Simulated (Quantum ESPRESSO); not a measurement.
Simulation results for Al$_{2}$GaSiNO$_{5}$ (made-up cell)

All values are calculated (Quantum ESPRESSO 7.5). Calculation on a made-up crystal cell, not a measurement, run twice, once with a planted mistake found by running each candidate: periodic Kohn-Sham density functional theory in plane waves with PseudoDojo standard norm-conserving scalar-relativistic pseudopotentials, each functional with its own files (v0.5 for PBE, v0.4.1 for LDA and PBEsol), no spin polarisation, no spin-orbit coupling, atoms not relaxed, stress positive in tension, energies less a fixed whole-eV offset for each atom's element; levels are Kohn-Sham levels at fractions of this cell's reciprocal vectors, counted from the reference band (half the neutral cell's valence electrons, rounded up) at Gamma; error bars cover cutoff and k-mesh only, not smearing or the files; each bar is the largest change over components, and at least 0.002 eV, 0.002 eV per angstrom or 0.02 GPa; a charged cell sits in a uniform background, with energy and stress on this program's zero of potential; no dispersion term; energies are for the whole cell, and the offsets were chosen from early runs and are not element reference energies; a distance is the largest change of any value in units of its error bar (the energy's for the smearing term), a scale change is of lengths, and a coarse mesh keeps the half-step shift.

Common to all entries: lattice type corundum; intended functional pbe; intended cutoff 1143 eV; intended fermi dirac smearing 0.025 eV; intended scf tolerance 1e-07 eV; intended electrons removed 0; healthy free energy less offsets 1.63 eV; healthy scf iterations 12; healthy smearing term minus ts 0 eV; healthy pressure 5.67 GPa; healthy stress xx -6.15 GPa; healthy stress yy -4.63 GPa; healthy stress zz -6.21 GPa; healthy stress yz 1.15 GPa; healthy stress xz -0.61 GPa; healthy stress xy -3.56 GPa; healthy reference band 29; faulty reference band 29; candidate k points along each vector 1; candidate cutoff 682 eV; candidate smearing 0.48 eV; candidate functional pbesol; candidate scf tolerance 0.03 eV; candidate electrons removed -1; candidate scale change 0.52 percent; candidate first exchanged site 7; candidate second exchanged site 9; intended k mesh 6 x 6 x 6, shifted by half a step; structure shown as intended, without the mistake.

(1) Al$_{2}$GaSiNO$_{5}$ (made-up cell)

Intended structure:
```cif
# cell vector a (Å): 2.4126 1.3929 4.3730
# cell vector b (Å): -2.4126 1.3929 4.3730
# cell vector c (Å): 0.0000 -2.7858 4.3730
data_Al2GaSiNO5
_symmetry_space_group_name_H-M 'P 1'
_symmetry_Int_Tables_number 1
_cell_length_a 5.1850
_cell_length_b 5.1850
_cell_length_c 5.1850
_cell_angle_alpha 55.460
_cell_angle_beta 55.460
_cell_angle_gamma 55.460
_cell_volume 88.17
loop_
_atom_site_label
_atom_site_type_symbol
_atom_site_fract_x
_atom_site_fract_y
_atom_site_fract_z
_atom_site_occupancy
Al1 Al 0.34418 0.35491 0.35213 1
Al2 Al 0.13574 0.14307 0.14163 1
Si1 Si 0.66107 0.66310 0.62996 1
Ga1 Ga 0.85817 0.85494 0.84162 1
O1 O 0.55862 0.93639 0.25530 1
O2 O 0.26039 0.53735 0.96313 1
O3 O 0.93648 0.25788 0.53816 1
O4 O 0.42850 0.06491 0.72883 1
N1 N 0.74554 0.45685 0.04207 1
O5 O 0.06322 0.74005 0.45365 1
```

| Item | Value |
| --- | --- |
| faulty free energy less offsets | 1.612 eV |
| faulty scf iterations | 11 |
| faulty smearing term minus ts | -0.102 eV |
| faulty pressure | 5.99 GPa |
| faulty stress xx | -6.46 GPa |
| faulty stress yy | -5.05 GPa |
| faulty stress zz | -6.48 GPa |
| faulty stress yz | 1.13 GPa |
| faulty stress xz | -0.62 GPa |
| faulty stress xy | -3.42 GPa |
| fault kind | wide smearing |
| other mistakes compared | 7 |
| distance from healthy | 37.15 error bars |
| distance from nearest other mistake | 182.8 error bars |
| healthy error bar energy | 0.002736 eV |
| healthy error bar stress | 0.02 GPa |
| healthy error bar force | 0.002 eV/Å |
| healthy error bar next band up | 0.002 eV |

Atoms:
```csv
atoms element,atom site,atom energy offset (eV)
Al,1,-64
Al,2,-64
Si,3,-115
Ga,4,-2080
O,5,-452
O,6,-452
O,7,-452
O,8,-452
N,9,-283
O,10,-452
```

Healthy forces:
```csv
site,x (eV/Å),y (eV/Å),z (eV/Å)
1,0.515,1.888,0.301
2,-0.657,0.927,-0.139
3,0.605,-3.037,0.813
4,0.881,-2.07,0.469
5,0.102,-2.119,1.19
6,0.146,2.479,-0.261
7,-1.392,0.643,1.253
8,0.803,-0.854,-0.122
9,-0.305,0.685,-1.598
10,-0.7,1.457,-1.907
```

Healthy levels:
```csv
level k point,next band up (eV)
Gamma,2.862
"(1/2,1/2,1/2)",4.556
"(0.15,0,0)",3.376
"(0,0.15,0)",3.422
"(0,0,0.15)",3.412
```

Faulty forces:
```csv
site,x (eV/Å),y (eV/Å),z (eV/Å)
1,0.506,1.865,0.272
2,-0.635,0.921,-0.11
3,0.591,-3.011,0.775
4,0.868,-2.045,0.505
5,0.086,-2.079,1.166
6,0.149,2.446,-0.261
7,-1.378,0.644,1.253
8,0.794,-0.861,-0.11
9,-0.293,0.665,-1.596
10,-0.688,1.455,-1.894
```

Faulty levels:
```csv
level k point,next band up (eV)
Gamma,2.887
"(1/2,1/2,1/2)",4.581
"(0.15,0,0)",3.401
"(0,0.15,0)",3.447
"(0,0,0.15)",3.437
```

Candidate mistake: coarse kmesh, low cutoff, wide smearing, wrong functional, loose scf, wrong charge, cell scaled, atoms exchanged

(2) Al$_{2}$GaSiNO$_{5}$ (made-up cell)

Structure as in entry 1.

| Item | Value |
| --- | --- |
| faulty free energy less offsets | 11.791 eV |
| faulty scf iterations | 12 |
| faulty smearing term minus ts | 0 eV |
| faulty pressure | -0.42 GPa |
| faulty stress xx | -0.12 GPa |
| faulty stress yy | 1.52 GPa |
| faulty stress zz | -0.13 GPa |
| faulty stress yz | 1.12 GPa |
| faulty stress xz | -0.81 GPa |
| faulty stress xy | -3.54 GPa |
| fault kind | wrong functional |
| other mistakes compared | 7 |
| distance from healthy | 3714 error bars |
| distance from nearest other mistake | 2651 error bars |
| healthy error bar energy | 0.002736 eV |
| healthy error bar stress | 0.02 GPa |
| healthy error bar force | 0.002 eV/Å |
| healthy error bar next band up | 0.002 eV |

Atoms:
```csv
atoms element,atom site,atom energy offset (eV)
Al,1,-64
Al,2,-64
Si,3,-115
Ga,4,-2080
O,5,-452
O,6,-452
O,7,-452
O,8,-452
N,9,-283
O,10,-452
```

Healthy forces:
```csv
site,x (eV/Å),y (eV/Å),z (eV/Å)
1,0.515,1.888,0.301
2,-0.657,0.927,-0.139
3,0.605,-3.037,0.813
4,0.881,-2.07,0.469
5,0.102,-2.119,1.19
6,0.146,2.479,-0.261
7,-1.392,0.643,1.253
8,0.803,-0.854,-0.122
9,-0.305,0.685,-1.598
10,-0.7,1.457,-1.907
```

Healthy levels:
```csv
level k point,next band up (eV)
Gamma,2.862
"(1/2,1/2,1/2)",4.556
"(0.15,0,0)",3.376
"(0,0.15,0)",3.422
"(0,0,0.15)",3.412
```

Faulty forces:
```csv
site,x (eV/Å),y (eV/Å),z (eV/Å)
1,0.503,1.848,0.269
2,-0.617,0.917,-0.099
3,0.581,-2.988,0.831
4,0.884,-2.028,0.418
5,0.119,-2.042,1.159
6,0.089,2.446,-0.285
7,-1.326,0.579,1.205
8,0.921,-0.842,-0.116
9,-0.382,0.81,-1.537
10,-0.772,1.299,-1.845
```

Faulty levels:
```csv
level k point,next band up (eV)
Gamma,2.808
"(1/2,1/2,1/2)",4.513
"(0.15,0,0)",3.329
"(0,0.15,0)",3.375
"(0,0,0.15)",3.363
```

Candidate mistake: coarse kmesh, low cutoff, wide smearing, wrong functional, loose scf, wrong charge, cell scaled, atoms exchanged
